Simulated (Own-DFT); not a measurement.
# A change of arrangement and its cost: As24Ga24, 48 atoms

Calculated results; nothing here was measured. They come from Own-DFT, an in-house plane-wave density functional program, since retired, whose code no person has reviewed. Each row is one single-point run on a periodic cell that was not relaxed, without spin or spin-orbit coupling.

Settings of every run: PBE; PseudoDojo norm-conserving scalar-relativistic files; cutoff 42 hartree; 4 x 4 x 2 k mesh centred on Gamma; Fermi-Dirac smearing of 0.1 eV.

Known limits, some of them of some rows only: forces on such cells moved up to 12 meV/angstrom on a denser k mesh; forces on such cells passed a denser k mesh, each cell not checked; stress not checked against mesh or cutoff.

All cells hold the same atoms in the same cell, with vectors in Å (5.653, -5.653, 0.000); (0.000, 5.653, -5.653); (11.307, 11.307, 11.307); where a plane is slipped, the third vector is tilted by the slip. Every atom was moved at random from its ideal site; u is the rms move along one axis. E is the free energy of the cell above the lowest run. The arrangements:

- A: twinned zincblende GaAs
- B: zincblende GaAs, one glide plane slipped by 0.50 of a partial step (1.15 Å)
- C: zincblende GaAs, one glide plane slipped by 0.65 of a partial step (1.50 Å)
- D: zincblende GaAs, one glide plane slipped by 1.00 of a partial step (2.31 Å)

```
arrangement   u (Å)  E (eV)
          A  0.0281   0.027
          A  0.0309   0.188
          A  0.0312   0.209
          A  0.0609   2.105
          A  0.0621   2.551
          A  0.0640   2.749
          B  0.0255   6.553
          B  0.0312   6.887
          B  0.0323   6.705
          B  0.0558   8.835
          B  0.0582   9.049
          B  0.0642   8.435
          C  0.0276   5.316
          C  0.0315   5.481
          C  0.0324   5.651
          C  0.0551   7.390
          C  0.0577   7.111
          C  0.0626   7.625
          D  0.0279   0.000
          D  0.0294   0.103
          D  0.0300   0.136
          D  0.0530   1.673
          D  0.0622   2.169
          D  0.0633   2.744
```

Question: once the cost of the random moves is taken out, how do the arrangements rank?

## Worked answer

Fit E = a + b u², with one b for all and one a for each arrangement, and with residuals divided by u², since the noise grows with the moves. Then b = 780 eV/Å², the scatter at u = 0.04 Å is 0.13 eV, and against A:

- B: 6.61 ± 0.06 eV (higher)
- C: 5.31 ± 0.06 eV (higher)
- D: -0.01 ± 0.06 eV (not told apart from A)

These are energies of unrelaxed cells. Relaxing the atoms lowers the strained arrangements most, so the gaps would shrink and small ones could change sign.
